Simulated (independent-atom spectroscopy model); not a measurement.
Calculated by the mixture rule from the Elam, Ravel and Sieber tables (narrow beam).

**Question.** What fraction of a narrow beam of 80 keV photons passes 0.82 mm of Ba₂ThS₆ (density 4.685 g/cm³)?

**Answer.** The formula mass is 699.1 g/mol (xraylib weights).

```tsv
element	atoms	mass fraction	μ/ρ (cm²/g)	product
Ba	2	0.3929	3.963	1.557
Th	1	0.3318	3.177	1.054
S	6	0.2752	0.2586	0.07117
```

The sum is μ/ρ = 2.683 cm²/g, so μ = 12.57 cm⁻¹ and the transmission is exp(−μt) = 0.357.
